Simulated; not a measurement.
Data:

CrGe$_{2}$:
```cif
data_Cr2Ge4
_chemical_formula_sum 'Cr2 Ge4'
_space_group_name_H-M_alt 'P 1'
_space_group_IT_number 1
_cell_length_a 4.67441
_cell_length_b 4.67441
_cell_length_c 5.41571
_cell_angle_alpha 90.000
_cell_angle_beta 90.000
_cell_angle_gamma 120.000
loop_
_space_group_symop_operation_xyz
  'x, y, z'
loop_
_atom_site_label
_atom_site_type_symbol
_atom_site_fract_x
_atom_site_fract_y
_atom_site_fract_z
_atom_site_occupancy
Cr1 Cr 0.00000 0.00000 0.00000 1
Ge1 Ge 0.33333 0.66667 0.25000 1
Ge2 Ge 0.66667 0.33333 0.25000 1
Cr2 Cr 0.00000 0.00000 0.50000 1
Ge3 Ge 0.33333 0.66667 0.75000 1
Ge4 Ge 0.66667 0.33333 0.75000 1
```
The run is spin-polarised.

This is the PBE-relaxed structure.

Task: All from plane-wave PAW PBE, unless another level is named. Estimate the magnetic order.

Result: antiferromagnetic.

Space group P6/mmm. A made-up cell: these elements were put on the sites of a structure type; neither database checked (COD, Materials Project) lists it. Whether it is the stable phase at ambient conditions was not checked. Symmetry was held in the PBE relaxation, as lowered by the spin order; whether a distortion lowers the energy is not shown. The final state is antiferromagnetic, chosen from 5 collinear starts compared on coarse meshes (ties went to the first, and starts can fall back to one state), not a proven ground state.

Potentials: the later of the program's two PAW sets.
